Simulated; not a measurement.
# RaOs in the CsCl-type structure

The computed numbers are results of r²SCAN, scalar-relativistic (no spin polarisation) in a plane-wave PAW code at 600 eV, 8×8×8 k-mesh, Gaussian smearing of 0.05 eV; PAW files: the program's generated set soft_2.

```cif
data_structure
_symmetry_space_group_name_H-M 'P 1'
_symmetry_Int_Tables_number 1
_cell_length_a 3.9924
_cell_length_b 3.9924
_cell_length_c 3.9924
_cell_angle_alpha 90.000
_cell_angle_beta 90.000
_cell_angle_gamma 90.000
_cell_volume 63.63
loop_
_atom_site_label
_atom_site_type_symbol
_atom_site_fract_x
_atom_site_fract_y
_atom_site_fract_z
_atom_site_occupancy
Ra1 Ra 0.00000 0.00000 0.00000 1
Os1 Os 0.50000 0.50000 0.50000 1
```

The cell came from substitution into a structure type; no database entry of this phase was matched, which doesn't show that none exists.

At this volume the pressure is -4.4 GPa, so the search was stopped short, and this level's equilibrium lies at a smaller volume.

Path: Γ–X–M–Γ–R–X | R–M, with Γ = (0.000, 0.000, 0.000), X = (0.000, 0.500, 0.000), M = (0.500, 0.500, 0.000), R = (0.500, 0.500, 0.500) in reciprocal vectors of the calculation's cell.

Is it a metal or an insulator, and if it has a gap, where are the band edges on this path?

A metal: bands cross the Fermi level.

Levels between -3 and 5 eV from the Fermi level at the path's named points:
```tsv
point	below E_F (eV)	above E_F (eV)
Γ	-1.58 -1.58 -0.18 -0.18 -0.18	4.43 4.43
X	-1.03 -1.00 -0.30 -0.13 -0.13 -0.07	0.91 2.97 4.13 4.13
M	-2.78 -1.46 -0.84 -0.84	0.81 0.88 3.55 3.55 4.97
R	-0.09 -0.09 -0.09	0.45 0.45 0.45 0.87 0.92 0.92
```

No spin–orbit coupling, a notable omission for heavy elements.

Run time: the r2SCAN single point behind this (2 atoms in its input) needed 53 s of wall time on 2 threads (processor not recorded). The program was a development build.
